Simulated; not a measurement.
A short materials screen. The current through a thin insulator falls as exp(−2kd), with k the slowest decay constant of states in the gap.

The yardstick is MgO. The Fermi level is put at mid-gap. Of the planes computed for each crystal, the one with the slowest decay is listed. Wanted: the thickness for 4 decades of attenuation, and how many decades a 2.0 nm film gains over the reference.

Methods, by column: plane, in the cell as filed, gap, decay constant k, slowest state: r²SCAN, complex band structure, on cells taken as filed or relaxed beforehand.

Whether these are the forms stable at ambient conditions was not checked: LaInO3 (Pnma, oP20); LaB3O6 (C2/c, mS40). Spin–orbit coupling is left out unless named; it moves the gap of LaAlO3 by under 0.05 eV; no shift is given for LaInO3 (Pnma, oP20), LaB3O6 (C2/c, mS40).

| crystal | plane, in the cell as filed | gap on the mesh (eV) | k at mid-gap (1/Å) | planes computed | slowest state |
|---|---|---|---|---|---|
| LaInO3 (Pnma, oP20) | (100) | 3.48 | 0.314 | 1 | at Γ |
| LaB3O6 (C2/c, mS40) | (100) | 5.48 | 0.495 | 1 | at Γ |
| MgO (rock salt), reference | (111) | 5.76 | 0.362 | 3 | at Γ |
| LaAlO3 (R-3c) | (001) | 4.44 | 0.383 | 3 | at Γ |

Definitions used: decades per nm = 2k × 10 Å/ln 10 = 8.686 k; thickness = 4/(decades per nm); extra decades of a 2.0 nm film = 2.0 × (row − reference).

Problem. From the table, find decades per nm, thickness and decades beyond the reference for LaInO3 (Pnma, oP20).

Solution. 
- decades per nm: 8.686 × 0.314 = 2.727
- thickness: 4/2.727 = 1.47 nm
- decades beyond the reference: 2.0 × (2.727 − 3.144) = −0.8

Problem. Which order results for decades per nm (highest first)?

Solution. The same steps for every row:

```csv
crystal,decades per nm,thickness (nm),decades beyond the reference
"LaInO3 (Pnma, oP20)",2.727,1.47,−0.8
"LaB3O6 (C2/c, mS40)",4.300,0.93,2.3
"MgO (rock salt), reference",3.144,1.27,0.0
LaAlO3 (R-3c),3.327,1.20,0.4
```

Ranking by decades per nm, highest first: LaB3O6 (C2/c, mS40) (4.300 ± 0.26), LaAlO3 (3.327 ± 0.20) ≈ MgO (3.144 ± 0.19), LaInO3 (Pnma, oP20) (2.727 ± 0.16). The ± follows from allowances picked for this note (decay constant k 6 %), carried to first order and added in quadrature; ≈ joins neighbours closer than their two ± added in quadrature. 1 of the 3 others clearly beat the reference on this figure.

The gaps are the functional's own, as a rule smaller than measured ones, and k shrinks with them; planes not computed could decay more slowly; interface matching and symmetry filtering by the electrodes are not included. Where several phases of a formula are at hand, those over 0.1 eV/atom above the lowest were not drawn (by r²SCAN where it compared them, else by the largest value; a layered or molecular lowest phase counts only with a dispersion term); other phases could lie lower still. Crystals of Pb, Bi, Tl or Hg, those whose gap spin–orbit coupling moves by over 0.3 eV, and those of Te, I or Sb with no such test at hand were not drawn. The rows are a sample and no shortlist: familiar crystals first, some related and some not, whatever their agreement with measurement; tables with many equal figures were not kept. Limits of the draw: gap over 1 eV, no layered crystals, primitive or conventional cells alone; no unfamiliar magnets, and cubic perovskites only if shown or known to be stable. As a rule kept out of such tables: 4f compounds, open-shell compounds run without a Hubbard term, cells found unstable in the tests at hand, cells close to a higher symmetry, and runs set to a pressure or over 12 % in volume from the crystal's fullest run.
